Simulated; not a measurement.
input.yaml:

```yaml
crystal:
  lattice:
    - [-0.0184817709, 2.9149360487, 2.9368863377]
    - [2.9071958147, -0.0103364428, 2.9287410096]
    - [2.9166047056, 2.9161996115, -0.0197453337]
  atoms:
    - { symbol: Ac, position: [0.021710542, -0.004267635, -0.0231015669] }
    - { symbol: O, position: [0.228289458, 0.254267635, 0.2731015669] }
basis:
  ecutwfc: 600
  ecutrho_ratio: 5
kpoints:
  mp_grid: { grid: [10, 10, 10] }
hamiltonian:
  xc: pbe
scf:
  occupations: { method: gaussian, width: 0.05 }
output:
  forces: true
  stress: true
  eigenvalues: true
```

This is a trial structure made by placing the elements on a prototype's sites, so it needn't be the stable form.

Question: What will the run give?

Answer: Pressure 2.1 GPa, gap on the mesh zero (metallic), largest force component 0.100 eV/Å (PBE, scalar-relativistic).

What the program printed, in part:

```
Pseudopotentials: kind: paw
Pseudopotential: Ac, paw, valence charge 21, recommended cutoff 590 eV (normal), Ac.paw
Pseudopotential: O, paw, valence charge 6, recommended cutoff 420 eV (normal), O.paw
Crystal: 2 atoms, lattice volume = 50.212 Å³
Basis set: ecut = 600 eV, 1675 PW (Γ), exchange–correlation on 80×80×80 points (8 copies of the dense FFT grid, shifted against one another)
Bands: 18, of which v1, the nominal top of the filled ones, is band 14 counted from 1 (13 counted from 0)
Symmetry: 1 space group operations
Space group: P1 (ITA 1), of the structure as read, at distance tolerance 3.7e-5 Å
k-points: 504 of 1000 (time reversal used)
Initial density: superposition of atomic densities (chi_scale 0.1, normalization cell, long waves kept (reshape's long-wave potential 0.00 eV rms))
Initial wavefunctions: pseudopotential atomic-orbital guess
Functional: x = pbe(κ = 0.804, μ = 0.21951), c = pbe(β = 0.06672)
```

SCF trace (energy estimate counted from the last row):
| iteration | ΔE (eV) | density residual (eV) |
| --- | --- | --- |
| 1 | -0.908 | 4.22e0 |
| 2 | -0.173 | 6.06e-1 |
| 3 | -0.076 | 2.38e-1 |
| 4 | -1.2e-04 | 1.91e-2 |
| 5 | 8.2e-04 | 1.70e-3 |
| 6 | 8.6e-05 | 1.32e-4 |
| 7 | 2.0e-06 | 8.99e-6 |
| 8 | 0.000 | 9.61e-7 |
| 9 | 0.000 | 4.81e-8 |

```
SCF 1 converged in 9 iterations: F = -16604.451460 eV  dr2 = 4.81e-8
SCF converged after 9 iterations
Free energy (F): -16604.451460 eV
E sigma→0 (E₀):  -16604.449403 eV
Entropy (-TS):   -0.004114 eV (-2.057 meV/atom)
Fermi energy:    13.012588 eV
--- Forces (eV/Å), atoms counted from 1 ---
  atom   1  Ac     0.06458650     0.09977375    -0.04784139
  atom   2  O     -0.06468008    -0.09980167     0.04793321
--- Stress (GPa, compression-positive) ---
        2.421534       0.721167      -0.657279
        0.721167       1.767952      -0.773888
       -0.657279      -0.773888       1.974439
  P = ⅓ Tr σ = 2.0546 GPa (20.546 kbar)
```

Absolute energies hang on the potentials; compare differences alone.

These numbers lack spin–orbit coupling. The cell is a metal with an odd number of electrons, and spin polarisation wasn't tried. A displaced or strained copy of the relaxed cell lay 0.9 meV/atom lower, so on this mesh the structure isn't a minimum; in a metal a finer mesh can change so small a difference.

Cost: 4 timed runs behind this (PBE single point; inputs of 2 atoms) needed 14 to 39 s of wall time each, on 2 threads (processor not recorded). The program was a development build.
